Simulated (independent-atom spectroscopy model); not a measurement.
# X-ray reflectivity of NbN / GaN

Calculated: specular X-ray reflectivity by Parratt recursion with Névot-Croce roughness and Henke factors; no beam divergence or background; θ is the grazing angle of incidence, not 2θ. Photon energy 6930.3 eV; layers from the top.

| layer | density (g/cm³) | thickness (nm) | roughness of its top (nm) |
| --- | --- | --- | --- |
| NbN | 8.3 | 1.61 | 0.54 |
| GaN | 6.15 | substrate | 0.32 |

(θ (°), log₁₀ R): (0.100, -0.01), (0.150, -0.02), (0.200, -0.03), (0.250, -0.03), (0.300, -0.05), (0.350, -0.07), (0.400, -0.36), (0.450, -0.90), (0.500, -1.21), (0.550, -1.43), (0.600, -1.62), (0.650, -1.78), (0.700, -1.92), (0.750, -2.04), (0.800, -2.16), (0.850, -2.27), (0.900, -2.37), (0.950, -2.46), (1.000, -2.55), (1.050, -2.64), (1.100, -2.72), (1.150, -2.81), (1.200, -2.89), (1.250, -2.97), (1.300, -3.04), (1.350, -3.12), (1.400, -3.20), (1.450, -3.28), (1.500, -3.35), (1.550, -3.43), (1.600, -3.51), (1.650, -3.59), (1.700, -3.66), (1.750, -3.74), (1.800, -3.83), (1.850, -3.91), (1.900, -3.99), (1.950, -4.07), (2.000, -4.16), (2.050, -4.25), (2.100, -4.34), (2.150, -4.43), (2.200, -4.52), (2.250, -4.62), (2.300, -4.72), (2.350, -4.82), (2.400, -4.93), (2.450, -5.04), (2.500, -5.15), (2.550, -5.27)

The reflectivity stays below one half from 0.4° on. Away from its ends the grid shows no minima deeper than 0.02 in log₁₀ R, and log₁₀ R is -5.3 at 2.55°.
